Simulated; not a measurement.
Mg₅Se and its competing phases

Level of theory: DFT PBE, scalar-relativistic, plane waves, PAW. All cells share a 420 eV cutoff and Γ-centred k meshes spaced about 0.3 Å⁻¹ or finer (0.25 for metals, 2π included). No spin polarisation.

The zero of energy is the elements' standard structures at the same level; no fitted shifts are applied.

These are static total energies at zero pressure. The reference form of Se is held partly by dispersion forces, which this level lacks.

The competitors are the elements and 3 reference phases of this chemical system (from databases or known types: Mg5Se, MgSe, MgSe2), relaxed at the same level; other known phases may be missing.

The candidate was reached from: a cell proposed by chemical analogy.

```
CELL_PARAMETERS angstrom
3.57581 0.00000 0.00000
-1.78791 3.09674 0.00000
0.00000 0.00000 13.24722
ATOMIC_POSITIONS crystal
Mg 0.66667 0.33333 0.87361
Mg 0.33333 0.66667 0.12639
Mg 0.33333 0.66667 0.68662
Mg 0.00000 0.00000 0.50000
Mg 0.66667 0.33333 0.31338
Se 0.00000 0.00000 0.00000
```

The lowest competing mixture at this composition:

| phase | space group | source | share of atoms | ΔE_f (eV/atom) |
| --- | --- | --- | --- | --- |
| Mg | - | element | 0.6667 | -0.0019 |
| MgSe | P6_3mc (No. 186) | Materials Project | 0.3333 | -1.261 |

The lowest database cell of Mg (-0.0019) lies slightly below the reference, hence the non-zero entry.

Q: What are the hull's energy here, the candidate's formation energy and its margin?

A: The hull lies at -0.422 eV/atom, the weighted sum of the last column. The candidate has -0.236 eV/atom, which is 186 meV/atom above it. The candidate matches no cell in the subsets of the Crystallography Open Database and the Materials Project at hand. It is metastable at best. Phonons aren't part of this comparison.
